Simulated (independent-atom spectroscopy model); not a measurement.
## Electron backscattering and penetration of Bi₂MoO₆

Material: Bi₂MoO₆, density 8.056 g/cm³ (from a DFT-relaxed cell). Monte Carlo simulation with 6000 electron tracks, free-atom Dirac elastic cross sections and the Joy-Luo stopping power; no straggling, secondaries or channelling.

Beam tilt 0° from the normal.

```
beam (keV)  backscatter coefficient  mean exit energy / beam energy  depth holding 99 % of tracks (nm)  median deposition depth (nm)  radius holding 90 % of exits (nm)
         3                     0.37                            0.73                                 72                            21                                 32
         7                     0.39                            0.74                                240                            70                                120
        10                     0.41                            0.74                                410                           120                                200
```

Run: 0.60 s of CPU time on 1 thread of Intel(R) Xeon(R) Processor @ 2.60GHz (shared host), peak memory 0.87 GiB.
